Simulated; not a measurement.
Input file for the program:

Input:
```yaml
crystal:
  lattice:
    - [4.0959186111, 0.0, 0.0]
    - [0.0, 4.0959186111, 0.0]
    - [0.0, 0.0, 4.0959186111]
  atoms:
    - { symbol: Y, position: [0.0, 0.0, 0.0] }
    - { symbol: Pt, position: [0.5, 0.5, 0.0] }
    - { symbol: Pt, position: [0.0, 0.5, 0.5] }
    - { symbol: Pt, position: [0.5, 0.0, 0.5] }
kpoints:
  mp_grid: { grid: [10, 10, 10] }
  band_path:
    path:
      - [[0.0, 0.0, 0.0], [0.0, 0.5, 0.0], [0.5, 0.5, 0.0], [0.0, 0.0, 0.0], [0.5, 0.5, 0.5], [0.0, 0.5, 0.0]]  # Γ-X-M-Γ-R-X
      - [[0.5, 0.5, 0.5], [0.5, 0.5, 0.0]]  # R-M
    npoints: 18
hamiltonian:
  xc: r2scan
  pseudopotentials: { kind: paw }
scf:
  n_extra_bands: 8
  convergence: { dr2_threshold: 0.0000000001 }
  occupations: { method: gaussian, width: 0.1 }
checkpoint: { write: metal.run }
output:
  forces: true
  stress: true
  eigenvalues: true
  cutoff_correction: 700 eV
  dos:
    e_range: [-15.0, 12.0]
    de: 0.05
    nscf_kmesh: { grid: [15, 15, 15] }
    projected: { site_lists: { cell: [Pt, Y] } }
```

Output (shortened):

```
Pseudopotential: Y, paw, valence charge 11
Pseudopotential: Pt, paw, valence charge 18
Functional definition: r2SCAN
Crystal: 4 atoms, lattice volume = 68.715 Å³
Basis set: ecut = 500 eV, 1743 PW (Γ), exchange–correlation on 120×120×120 points (64 copies of the dense FFT grid, shifted against one another)
Bands: 41, of which v1, the nominal top of the filled ones, is band 33 counted from 1 (32 counted from 0)
Symmetry: 48 space group operations
Space group: Pm-3m (ITA 221), of the structure as read, at distance tolerance 4.1e-5 Å
k-points: 56 of 1000
SCF iter   1: F=—  HF=-41474.328754 eV  |F-HF|=—  |Δ(HF+E_count)|=         —  Δρ=1.88e-2  dr2=3.64e-1  dr2_τ=5.71e-2  ethr=1.77e-3  ⟨swp⟩=5.8  Hψ=8189  notcnv=0  defer=2
preconditioner: auto → Kerker (q_TF=auto, 2.703 Å⁻¹)
SCF iter   2: F=—  HF=-41474.348657 eV  |F-HF|=—  |Δ(HF+E_count)|=   1.99e-2  Δρ=6.19e-3  dr2=4.43e-2  dr2_τ=8.49e-3  ethr=5.59e-4  ⟨swp⟩=2.7  Hψ=3828  notcnv=0  defer=152
SCF iter   3: F=—  HF=-41474.347439 eV  |F-HF|=—  |Δ(HF+E_count)|=   1.22e-3  Δρ=2.64e-3  dr2=5.36e-3  dr2_τ=2.68e-4  ethr=6.82e-5  ⟨swp⟩=2.1  Hψ=2741  notcnv=0  defer=152
SCF iter   4: F=—  HF=-41474.347488 eV  |F-HF|=—  |Δ(HF+E_count)|=   4.89e-5  Δρ=6.07e-4  dr2=3.59e-4  dr2_τ=1.07e-5  ethr=8.24e-6  ⟨swp⟩=2.3  Hψ=3346  notcnv=0  defer=152
SCF iter   5: F=—  HF=-41474.347529 eV  |F-HF|=—  |Δ(HF+E_count)|=   4.16e-5  Δρ=2.12e-4  dr2=1.79e-5  dr2_τ=4.05e-6  ethr=5.52e-7  ⟨swp⟩=2.1  Hψ=3341  notcnv=0  defer=152
SCF iter   6: F=—  HF=-41474.347528 eV  |F-HF|=—  |Δ(HF+E_count)|=   1.27e-6  Δρ=6.73e-5  dr2=4.41e-6  dr2_τ=3.90e-7  ethr=2.75e-8  ⟨swp⟩=2.3  Hψ=3479  notcnv=0  defer=152
SCF iter   7: F=—  HF=-41474.347531 eV  |F-HF|=—  |Δ(HF+E_count)|=   3.36e-6  Δρ=1.41e-5  dr2=1.27e-7  dr2_τ=5.20e-9  ethr=6.78e-9  ⟨swp⟩=2.1  Hψ=2812  notcnv=0  defer=152
SCF iter   8: F=—  HF=-41474.347531 eV  |F-HF|=—  |Δ(HF+E_count)|=   2.81e-8  Δρ=3.28e-6  dr2=1.28e-8  dr2_τ=3.94e-10  ethr=1.96e-10  ⟨swp⟩=2.0  Hψ=3064  notcnv=0  defer=152
SCF iter  10: F=-41474.347531 eV  HF=-41474.347531 eV  |F-HF|=1.46e-11  |Δ(HF+E_count)|=  1.60e-10  Δρ=2.21e-7  dr2=4.55e-11  dr2_τ=3.63e-12  ethr=1.00e-12  ⟨swp⟩=10.0  Hψ=9620  notcnv=0
SCF 1 converged in 10 iterations: F = -41474.347531 eV  dr2 = 4.55e-11
NSCF: frozen V_eff on 110 k-points
NSCF: frozen V_eff on 120 k-points
SCF converged after 10 iterations
Free energy (F): -41474.347531 eV
Harris-Foulkes:  -41474.347531 eV  (|F-HF|=1.46e-11)
Internal energy: -41474.332482 eV  (E = F + TS)
E sigma→0 (E₀):  -41474.340007 eV
Entropy (-TS):   -0.015049 eV (-3.762 meV/atom)
Estimated correction to a cutoff of 700 eV: -0.006939 eV
Fermi energy:    19.377912 eV
--- Per-component energies (eV) ---
  E_band       = -632.084838
  E_kinetic    = 2225.929281
  E_local      = -5578.568336  (includes V_loc(G=0)·N_el)
  E_nonlocal   = 654.993676
  E_hartree    = 2087.100439
  E_xc         = -922.524162
  E_vxc        = -1241.454102  (∫ρ·V_xc dr)
  E_paw        = -31282.133817  (= ΣΔE_a)
  E_vpaw       = -944.938033  (= ΣTr[D̂ρ^β])
  E_aug_tail   = 0.000455  (compensation charges beyond the density's cutoff)
  E_vtau       = 77.751778  (kinetic-family band-sum trace: ∫τ·v_τ [+ j·A + Jᵃ·Aᵃ] dr)
  E_ewald      = -8658.281581
  E_core_change = -0.848437  (= ΣΔE_core)
  E_smearing   = -0.015049  (= −TS)
  E_closure    =  0.000000  (closes the sum)
  Σ components = -41474.347531   (vs F -41474.347531, Δ=0.00e0)
  [band-id]    e_kinetic+e_local+e_nonlocal+2·e_hartree+e_vxc+e_vpaw+e_augmentation_tail+e_vtau = -632.084403   (vs E_band -632.084838, Δ=4.35e-4)
--- Forces (eV/Å), atoms counted from 1 ---
  atom   1  Y      0.00000000     0.00000000     0.00000000
  atom   2  Pt     0.00000000     0.00000000     0.00000000
  atom   3  Pt     0.00000000     0.00000000     0.00000000
  atom   4  Pt     0.00000000     0.00000000     0.00000000
  max |Σ_I F_I| component: 0.0 eV/Å
--- Stress (GPa, compression-positive) ---
       -0.001788       0.000000       0.000000
        0.000000      -0.001788       0.000000
        0.000000       0.000000      -0.001788
  P = ⅓ Tr σ = -0.0018 GPa (-0.018 kbar)
--- Band table (eV; the first three rows and the last of 56) ---
  k-point 0: bands = ["-80.6494", "-80.6291", "-80.6291", "-34.3824", "-34.3824", "-34.3824", "-34.2507", "-34.2507", "-34.2507", "-34.1655", "-34.1655", "-34.1655", "-23.5848", "-3.0062", "-3.0062", "-3.0062", "10.8644", "13.5048", "13.5048", "13.7697", …
  k-point 1: bands = ["-80.6490", "-80.6296", "-80.6291", "-34.3794", "-34.3794", "-34.3775", "-34.2515", "-34.2515", "-34.2508", "-34.1711", "-34.1678", "-34.1678", "-23.5836", "-3.0236", "-3.0086", "-3.0086", "11.0001", "13.5751", "13.6081", "13.8450", …
  k-point 2: bands = ["-80.6477", "-80.6308", "-80.6291", "-34.3710", "-34.3710", "-34.3630", "-34.2540", "-34.2540", "-34.2513", "-34.1872", "-34.1737", "-34.1737", "-23.5805", "-3.0686", "-3.0147", "-3.0147", "11.3943", "13.7581", "13.9070", "14.0589", …
  k-point 55: bands = ["-80.6359", "-80.6359", "-80.6359", "-34.4462", "-34.3618", "-34.3618", "-34.3618", "-34.1769", "-34.1769", "-34.1748", "-34.1748", "-34.1748", "-23.5713", "-3.0827", "-3.0827", "-3.0827", "13.1709", "13.1709", "13.1709", "14.1788", …
```

Cost: about 70 core-seconds (a rough figure) on shared cores.

The workflow started from a Materials Project entry (that database holds measured and hypothetical structures alike); the Crystallography Open Database files this formula in space group No. 221, but the cells were not matched. Whether it is the stable phase at ambient conditions was not checked. The r²SCAN relaxation kept the symmetry of its start; whether a distortion lowers the energy is not shown. No spin polarisation was allowed. Scalar-relativistic: spin–orbit coupling is off unless named, which matters more the heavier the elements.

Potentials: the later of the program's two PAW sets.

The program is a plane-wave DFT code.
